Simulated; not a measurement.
SrPdF₄ in space group I4/mcm (No. 140; Sr on 4a, Pd on 4d, F on 16l) at seven volumes, plane-wave PAW PBEsol, shape and atoms relaxed at each. One row is withheld.

| V (Å³/atom) | P (GPa) | gap on the k-mesh (eV) |
|---|---|---|
| 13.591 | 8.45 | 1.31 |
| 14.039 | ? | ? |
| 14.487 | 2.33 | 1.29 |
| 14.935 | 0.00 | 1.28 |
| 15.383 | -1.91 | 1.28 |
| 15.831 | -3.48 | 1.27 |
| 16.279 | -4.83 | 1.27 |

Task: Fit the shown pressures and predict the withheld one.

Result: P = (3/2)B₀(x^(7/2) − x^(5/2))[1 + (3/4)(B′ − 4)(x − 1)] with x = (V₀/V)^(2/3). Least squares on the six rows gives V₀ = 14.938 Å³/atom, B₀ = 70.0 GPa, B′ = 5.18. At V = 14.039, x = 1.0422 and P = 5.10 GPa. The run itself gave 5.11 GPa.

Task: Do the same for the gap.

Result: A parabola in y = ln(V/V₀) gives E_g = 1.28 + (-0.2)y + (1)y² eV; at y = -0.0621 that is 1.30 eV. The run gave 1.30 eV.

The workflow started from a Materials Project entry (that database holds measured and hypothetical structures alike); the Crystallography Open Database copy checked does not list it. Whether it is the stable phase at ambient conditions was not checked. Symmetry was held in the PBEsol relaxation; its stability against distortions is not shown here. The run is not spin-polarised. Spin–orbit coupling is left out wherever it is not named.

Potentials: the later of the program's two PAW sets.
